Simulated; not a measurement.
Problem. Ca₃SnO (anti-perovskite, Pm-3m) is relaxed with the unnamed program at the r²SCAN level (PAW). What lattice parameters of the conventional cell result?

Solution. a = 4.817 Å.

Problem. Is it a metal or does it have a gap at this level?

Solution. A gap of 0.14 eV, direct.

The first step of the workflow began from a Materials Project structure, measured or hypothetical; the Crystallography Open Database files this formula in space group No. 221, but the cells were not matched. Its standing as an ambient phase is unchecked. The cell was relaxed with r²SCAN under the symmetry of its start; whether a distortion lowers the energy is not shown. Spin–orbit coupling is left out wherever it is not named.

Potentials: the later of the program's two PAW sets.
